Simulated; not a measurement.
ZnO (rock salt, Fm-3m), r²SCAN (plane waves, PAW), all energies at zero smearing, with the estimated change up to a 700 eV cutoff added, with one set of potentials and settings (totals compare only within such a set). Cell of 2 atoms (1 O, 1 Zn): -3894.725 eV.

```
element                            reference phase  E (eV/atom)
-------  -----------------------------------------  -----------
O        C2/m, 4 atoms in the cell, spin-polarised    -566.0281
Zn                   P6_3/mmc, 2 atoms in the cell   -3325.6729
```

Formation energy per atom, worked out: (-3894.725 − 1×(-566.0281) − 1×(-3325.6729))/2 = -1.512 eV/atom (-146 kJ per mol of atoms), at 0 K, without zero-point energy or fitted corrections.

This is a known high-pressure phase of the composition, computed here at zero pressure and temperature. The r²SCAN relaxation kept the symmetry of its start; whether a distortion lowers the energy is not shown. The volume moved by 16 % from the start of the relaxation. The references are the lowest solids computed at this level, not always the standard phases (solids in place of the gases).

Potentials: the later of the program's two PAW sets.
